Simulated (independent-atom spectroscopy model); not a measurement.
Calculated thin-foil intensities (RBEB ionisation, xraylib yields and rates) for an ideal detector. Only a fixed set of main lines is modelled (Kα, Kβ; from Sc Lℓ, Lη, Lα, Lβ1-4,6,15, Lγ1-3; from Gd Mα and Mβ, which are rough), and Siegbahn partners within 80 eV are merged at their weighted mean. Lines under 0.5 % are left out. Conditions: 60 keV beam, spectrum up to 10 keV.

**Question.** Every element of the compound shows at least one peak. Which elements are present, and in what ratio?

```
energy (keV)  relative intensity
       0.446                 4.3
       0.454                 1.4
       0.511                16.9
       0.518                 5.9
       0.590                 1.5
       0.677               100.0
       0.884                 2.3
       0.907                0.82
       1.012                41.2
       1.035                16.0
       1.107                 2.1
       4.950                36.4
       5.427                 4.8
       8.631                28.0
       9.572                 3.8
```

In this model the signal per atom, relative to the largest, is 0.883 for the peak at 4.950, 0.607 for the peak at 0.677, 1.00 for the peak at 1.012.

**Answer.** VZnF₄. Assignments: 0.446 V Lℓ, 0.454 V Lη, 0.511 V Lα1,2, 0.518 V Lβ1, 0.590 V Lβ3,4, 0.677 F Kα1,2, 0.884 Zn Lℓ, 0.907 Zn Lη, 1.012 Zn Lα1,2, 1.035 Zn Lβ1, 1.107 Zn Lβ3,4, 4.950 V Kα1,2, 5.427 V Kβ1,3, 8.631 Zn Kα1,2, 9.572 Zn Kβ1,3. Intensity over signal per atom gives V 36.4/0.883 ≈ 41, F 100.0/0.607 ≈ 160, Zn 41.2/1.00 ≈ 41, in the ratio 1 : 4 : 1.
